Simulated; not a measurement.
**A plane-wave run on CuF₂**

Input file of the program:

```yaml
crystal:
  lattice:
    - [4.92663967, 0.0, 0.0]
    - [0.0, 4.92663967, 0.0]
    - [0.0, 0.0, 3.36892295]
  atoms:
    - { symbol: Cu, position: [0.0, 0.0, 0.0] }
    - { symbol: Cu, position: [0.5, 0.5, 0.5] }
    - { symbol: F, position: [0.31, 0.31, 0.0] }
    - { symbol: F, position: [0.19, 0.81, 0.5] }
    - { symbol: F, position: [0.69, 0.69, 0.0] }
    - { symbol: F, position: [0.81, 0.19, 0.5] }
  symmetry: { tolerance: 0.0003 }
kpoints:
  mp_grid: { grid: [7, 7, 10], shift: [0, 0, 0] }
  band_path:
    path:
      - [0.0, 0.0, 0.0]
      - [0.0, 0.5, 0.0]
      - [0.5, 0.5, 0.0]
      - [0.0, 0.0, 0.0]
      - [0.0, 0.0, 0.5]
      - [0.0, 0.5, 0.5]
      - [0.5, 0.5, 0.5]
      - [0.0, 0.0, 0.5]
      - [0.0, 0.5, 0.0]
      - [0.0, 0.5, 0.5]
      - [0.5, 0.5, 0.0]
    npoints: 6
magnetization:
  spin_polarized: false
scf:
  occupations: { method: gaussian, width: 0.1523 }
  lower_state_search: "off"
  max_iter: 200
hamiltonian:
  pseudopotentials: { kind: paw }
  xc: r2scan
basis:
  ecutwfc: 500
  fft_grid_basis: typed
output:
  forces: true
  stress: true
  eigenvalues: true
  bader: true
  populations: true
  elf: true
  write_potential: true
  volumetric_format: npy
  dos:
    e_range: [-12, 8]
    de: 0.05
    projected: { site_lists: { Cu: [Cu], F: [F] } }
checkpoint:
  read: saved_state
```

The run starts from an earlier solution of this cell. 

Excerpt of what it printed:

```
SCF iter   1: F=-16499.0542 eV  Δρ=1.15e-3  dr2=2.78e-4  dr2_τ=3.40e-3
SCF iter   2: F=-16499.0548 eV  Δρ=4.85e-4  dr2=9.64e-5  dr2_τ=9.81e-6
SCF iter   3: F=-16499.0548 eV  Δρ=1.91e-4  dr2=1.26e-5  dr2_τ=1.10e-6
SCF iter   4: F=-16499.0548 eV  Δρ=3.33e-5  dr2=3.30e-7  dr2_τ=1.53e-7
SCF iter   5: F=-16499.0548 eV  Δρ=3.31e-5  dr2=6.12e-7  dr2_τ=1.38e-8
SCF iter   6: F=-16499.0548 eV  Δρ=3.03e-5  dr2=5.31e-7  dr2_τ=6.62e-9
SCF iter   7: F=-16499.0548 eV  Δρ=2.28e-5  dr2=3.34e-7  dr2_τ=4.03e-9
SCF iter   8: F=-16499.0548 eV  Δρ=4.64e-6  dr2=8.72e-9  dr2_τ=1.71e-9
Free energy (F): -16499.0548 eV
Harris-Foulkes:  -16499.0548 eV  (|F-HF|=3.53e-10)
Internal energy: -16498.9448 eV  (E = F + TS)
E sigma→0 (E₀):  -16498.9998 eV
Entropy (-TS):   -0.1101 eV (-18.343 meV/atom)
Fermi energy:    3.2713 eV
--- Stress (GPa, compression-positive) ---
      -13.7394       0.0000       0.0000
        0.0000     -13.7394       0.0000
        0.0000       0.0000     -19.5483
  P = ⅓ Tr σ = -15.6757 GPa (-156.757 kbar)
--- Löwdin populations: 6 sites ---
  site symbol       q [e]
     0     Cu     17.6568
     1     Cu     17.6568
     2      F      7.6061
     3      F      7.6061
     4      F      7.6061
     5      F      7.6061
  spilling = 0.0040 (of n_electrons = 66.0000)
--- Bader charges: 6 sites ---
  site symbol  charge [e]  shift [e]
     0     Cu      1.3641     0.0011
     1     Cu      1.3641     0.0011
     2      F     -0.6820     0.0006
     3      F     -0.6820     0.0006
     4      F     -0.6820     0.0006
     5      F     -0.6820     0.0006
```

Origin: a known structure type with other elements, at an estimated volume, so it need not be a known compound. Caveats: many states at the Fermi level without spin polarisation, so a magnetic state may lie lower; wide smearing; atoms or cell far from equilibrium.

Time and hardware: the run behind this (6 atoms in its input) took 85 s (wall time) on one thread (processor not recorded). The program was a development build.
